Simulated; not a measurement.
CdTe:
```
CELL_PARAMETERS angstrom
      4.68385     0.00000     0.00000
     -2.34192     4.05633     0.00000
      0.00000     0.00000    27.00000
ATOMIC_POSITIONS crystal
  Cd 0.33333 0.66667 0.50758
  Te 0.66667 0.33333 0.49242
```
Free-standing layer in the xy plane with vacuum along z and no interaction between images.

Relaxed with r²SCAN+D4.

Question: All from the unnamed program at the r²SCAN+D4 level (PAW), unless another level is named. Give the ionisation potential (Kohn–Sham).

Answer: 5.33 eV to the vacuum above the layer (Cd side), 6.01 eV to the vacuum below it (Te side).

Question: And the electron affinity (Kohn–Sham)?

Answer: 3.65 eV from the vacuum above the layer (Cd side), 4.33 eV from the vacuum below it (Te side).

Question: Next, the electron effective mass, in the valley at Γ?

Answer: 0.10 mₑ.

Space group P3m1 (buckled honeycomb). The layer was typed in or built on a layer type; whether it exists free-standing was not checked. The cell was relaxed with r²SCAN+D4 under the symmetry of its start; its stability against distortions is not shown here. Scalar-relativistic: spin–orbit coupling is off unless named, which matters more the heavier the elements.

Potentials: the later of the program's two PAW sets.

Edges and masses are those of Kohn–Sham bands, whose gap is no quasiparticle gap.
